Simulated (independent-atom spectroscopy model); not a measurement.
## Mn₂Ga₂S₅: microprobe k-ratios

Material: Mn₂Ga₂S₅, density 3.686 g/cm³ (from a DFT-relaxed cell). k-ratios are calculated against notional pure-element standards by Monte Carlo with 8000 tracks; absorption is included, secondary fluorescence is not, and H to Be give no line.

Beam 15 keV at normal incidence, take-off angle 40°.

| line | mass share (%) | k-ratio | k / mass fraction | escaping fraction | mean depth (nm) |
| --- | --- | --- | --- | --- | --- |
| Mn Kα | 26.8 | 0.252 | 0.94 | 0.97 | 360 |
| Ga Lα | 34.0 | 0.223 | 0.66 | 0.49 | 490 |
| S Kα | 39.1 | 0.358 | 0.91 | 0.79 | 460 |

Run: 0.78 s of CPU time on 1 thread of Intel(R) Xeon(R) Processor @ 2.60GHz (shared host), peak memory 0.87 GiB. The time includes the standards where they had not yet been cached.
